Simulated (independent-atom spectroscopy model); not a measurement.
## Angle-resolved photoemission from 1.6 nm Pd on Si

Calculated: angle-resolved photoelectron peak ratio of a uniform film on a substrate, with effective attenuation lengths from TPP-2M inelastic mean free paths (nominal band gaps) corrected for elastic scattering by the single-scattering albedo, Dirac-Hartree-Slater cross sections, magic-angle geometry in the dipole approximation. Angles are from the surface normal. Film Pd (11.18 g/cm³) on Si (2.33 g/cm³), photon energy 1486.7 eV, peaks Pd 3d5/2 (film) and Si 2s (substrate).

Attenuation lengths: 1.24 nm for the film peak in the film, 1.41 nm for the substrate peak in the film and 2.75 nm in the substrate.

The ratio is R = R∞·[1 − exp(−d/(L_f cos θ))]/exp(−d/(L_s cos θ)), with L_f and L_s the first two lengths and R∞ = 5.620 the ratio of the bulk signals, which holds the third.

```
emission angle (°)  film/substrate ratio
                 0                  12.6
                10                  13.0
                20                  14.0
                30                  16.1
                40                  20.1
                45                  23.4
                50                  28.4
                55                  36.3
```
